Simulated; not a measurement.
# Data sheet: CeMg (DFT)

CeMg:
```
CeMg
1.0
    3.77287     0.00000     0.00000
    0.00000     3.77287     0.00000
    0.00000     0.00000     3.77287
Mg Ce
1 1
Cartesian
  0.00000   0.00000   0.00000
  1.88643   1.88643   1.88643
```
Starting moments (μB, in the order of the atoms Mg Ce): 0.0 -0.5.

Space group Pm-3m (No. 221), CsCl type; conventional cell a = b = c = 3.7729 Å, α = β = γ = 90.00°.

Method: PBEsol (plane waves, PAW). Structure relaxed to zero pressure with the same functional. Other levels are named where they apply.

**Cell and energy**

```json
{
  "volume_per_atom": "26.85 Å³",
  "density": "5.08 g/cm³",
  "Formation energy from the elements (no fitted shifts)": "187 meV/atom"
}
```

**Electronic structure**

```json
{
 "electronic_character": "metallic (no gap)",
 "Density of states at the Fermi level": "2.6 states/eV per atom (mean over ±0.08 eV)"
}
```

**Magnetism**

```json
{
 "magnetic_order": "ferromagnetic",
 "net_moment": "0.27 μB per atom (magnitude)"
}
```

**Charges**

```json
{
  "bader_charges": "Mg -0.16, Ce +0.16 e"
}
```

The workflow started from an entry of the Crystallography Open Database (COD). Its standing as an ambient phase is unchecked. Symmetry was held in the PBEsol relaxation; its stability against distortions is not shown here. Magnetic state: ferromagnetic, the only order run, not a proven ground state. The cell computed holds one magnetic atom, so no antiferromagnetic order was within reach. Its formation energy is positive at this level, which does not show that the compound is unstable: PBEsol without a Hubbard U is unreliable for cerium's 4f electrons, and the relaxed cell edge (3.77 Å) is well below the measured 3.90 Å. Caveat: open 4f shells can settle in a state that is not the lowest. The program gave a warning on the electronic state, which may not be the lowest. No Hubbard U is applied. The references are the lowest solids computed at this level, not always the standard phases. Spin–orbit coupling is left out wherever it is not named.

Potentials: the later of the program's two PAW sets.
